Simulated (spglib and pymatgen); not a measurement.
## Nb₂CS₂: one structure

```cif
data_CNb2S2
_chemical_formula_sum 'Nb2 C1 S2'
_space_group_name_H-M_alt 'P-3m1'
_space_group_IT_number 164
_space_group_name_Hall '-P 3 2"'
_cell_length_a 3.28996
_cell_length_b 3.28996
_cell_length_c 9.32907
_cell_angle_alpha 90.000
_cell_angle_beta 90.000
_cell_angle_gamma 120.000
loop_
_atom_site_label
_atom_site_type_symbol
_atom_site_symmetry_multiplicity
_atom_site_Wyckoff_symbol
_atom_site_fract_x
_atom_site_fract_y
_atom_site_fract_z
_atom_site_occupancy
Nb1 Nb 2 d 0.33333 0.66667 0.12841 1
C1 C 1 a 0.00000 0.00000 0.00000 1
S1 S 2 d 0.66667 0.33333 0.30507 1
```

Q: Compute the powder pattern for neutron radiation (λ = 1.5401 Å).

A: Simulated powder pattern, neutron, λ = 1.5401 Å (kinematic, ideal powder, no thermal factors, coherent scattering alone; the 30 strongest lines at most, above 1 %, up to 2θ = 90°):

```json
[
 {"2θ (°)": "9.47", "d (Å)": "9.329", "I/Imax (%)": "100", "hkl": "(0001)"},
 {"2θ (°)": "31.36", "d (Å)": "2.849", "I/Imax (%)": "1.5", "hkl": "(1 0 -1 0)"},
 {"2θ (°)": "32.83", "d (Å)": "2.725", "I/Imax (%)": "6.3", "hkl": "(0 1 -1 1)+(1 0 -1 1)"},
 {"2θ (°)": "36.93", "d (Å)": "2.431", "I/Imax (%)": "65", "hkl": "(0 1 -1 2)+(1 0 -1 2)"},
 {"2θ (°)": "38.56", "d (Å)": "2.332", "I/Imax (%)": "1.3", "hkl": "(0004)"},
 {"2θ (°)": "43.01", "d (Å)": "2.101", "I/Imax (%)": "31", "hkl": "(0 1 -1 3)+(1 0 -1 3)"},
 {"2θ (°)": "48.75", "d (Å)": "1.866", "I/Imax (%)": "1.3", "hkl": "(0005)"},
 {"2θ (°)": "50.51", "d (Å)": "1.805", "I/Imax (%)": "25", "hkl": "(1 0 -1 4)+(0 1 -1 4)"},
 {"2θ (°)": "55.82", "d (Å)": "1.645", "I/Imax (%)": "35", "hkl": "(1 1 -2 0)"},
 {"2θ (°)": "56.76", "d (Å)": "1.620", "I/Imax (%)": "20", "hkl": "(1 1 -2 1)"},
 {"2θ (°)": "59.12", "d (Å)": "1.561", "I/Imax (%)": "25", "hkl": "(1 0 -1 5)+(0 1 -1 5)"},
 {"2θ (°)": "59.37", "d (Å)": "1.555", "I/Imax (%)": "1.9", "hkl": "(0006)"},
 {"2θ (°)": "66.30", "d (Å)": "1.408", "I/Imax (%)": "1.9", "hkl": "(2 0 -2 1)+(0 2 -2 1)"},
 {"2θ (°)": "68.69", "d (Å)": "1.365", "I/Imax (%)": "5.9", "hkl": "(1 0 -1 6)+(0 1 -1 6)"},
 {"2θ (°)": "68.83", "d (Å)": "1.362", "I/Imax (%)": "24", "hkl": "(2 0 -2 2)+(0 2 -2 2)"},
 {"2θ (°)": "69.90", "d (Å)": "1.344", "I/Imax (%)": "2.9", "hkl": "(1 1 -2 4)"},
 {"2θ (°)": "70.59", "d (Å)": "1.333", "I/Imax (%)": "5.6", "hkl": "(0007)"},
 {"2θ (°)": "72.96", "d (Å)": "1.295", "I/Imax (%)": "14", "hkl": "(2 0 -2 3)+(0 2 -2 3)"},
 {"2θ (°)": "77.23", "d (Å)": "1.234", "I/Imax (%)": "3.9", "hkl": "(1 1 -2 5)"},
 {"2θ (°)": "78.60", "d (Å)": "1.216", "I/Imax (%)": "13", "hkl": "(0 2 -2 4)+(2 0 -2 4)"},
 {"2θ (°)": "79.27", "d (Å)": "1.207", "I/Imax (%)": "7.5", "hkl": "(0 1 -1 7)+(1 0 -1 7)"},
 {"2θ (°)": "82.65", "d (Å)": "1.166", "I/Imax (%)": "2.3", "hkl": "(0008)"},
 {"2θ (°)": "85.70", "d (Å)": "1.132", "I/Imax (%)": "15", "hkl": "(0 2 -2 5)+(2 0 -2 5)"},
 {"2θ (°)": "85.92", "d (Å)": "1.130", "I/Imax (%)": "7.2", "hkl": "(1 1 -2 6)"}
]
```

Structure: Materials Project mp-5745, relaxed with DFT. (spglib and pymatgen; tolerance 0.01 Å.)
